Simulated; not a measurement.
K2S:
```xyz
3
Lattice="0.0000 3.5953 3.5953 3.5953 0.0000 3.5953 3.5953 3.5953 0.0000" Properties=species:S:1:pos:R:3 pbc="T T T"
K      1.7977     1.7977     1.7977
K      5.3930     5.3930     5.3930
S      0.0000     0.0000     0.0000
```

Tensor components refer to the Cartesian frame of this cell.

Question: Give the high-frequency dielectric tensor and the Born effective charge tensors of the independent atoms from DFPT, LDA in a plane-wave PAW code.

Answer: 
ε∞:
```
3.24  0.00  0.00
0.00  3.24  0.00
0.00  0.00  3.24
```
Z* of atom 1 (K), rows: field, columns: displacement, in e:
```
0.95  0.00  0.00
0.00  0.95  0.00
0.00  0.00  0.95
```
Z* of atom 3 (S), rows: field, columns: displacement, in e:
```
-1.90   0.00   0.00
 0.00  -1.90   0.00
 0.00   0.00  -1.90
```

Space group Fm-3m (anti-fluorite). The cell was relaxed with LDA under the symmetry of its start; phonons on a q-mesh show no instability.

Potentials: the later of the program's two PAW sets.
